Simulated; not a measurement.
According to r²SCAN in a plane-wave PAW code, MgSe in the wurtzite structure (P6_3mc) relaxes to a = 4.222 Å, c = 6.815 Å. Mg has 4 nearest neighbours from 2.57 Å (tetrahedral); Se has 4 nearest neighbours from 2.57 Å (tetrahedral). Against the elements it lies at -142 kJ/mol of atoms, with no fitted shifts.

It is gapped at this level: 3.35 eV (direct). The valence maximum lies at Γ and the conduction minimum at Γ. The screened hybrid HSE06 puts the gap at 3.64 eV. Gap from r²SCAN with spin–orbit coupling: 3.25 eV. The electron mass is 0.21, 0.22, 0.22 mₑ (principal values). The hole mass is 0.21, 3.3, 3.3 mₑ (principal values).

An equation-of-state fit gives a bulk modulus of 49.5 GPa. Bader charges are Mg +1.65, Se -1.65 e.

The workflow started from a Materials Project entry (that database holds measured and hypothetical structures alike); the Crystallography Open Database copy checked does not list it. COD files the formula under space group No. 225. Its standing as an ambient phase is unchecked. Symmetry was held in the r²SCAN relaxation; its stability against distortions is not shown here. The references are the lowest solids computed at this level, not always the standard phases. Spin–orbit coupling is left out wherever it is not named.

Potentials: the later of the program's two PAW sets.
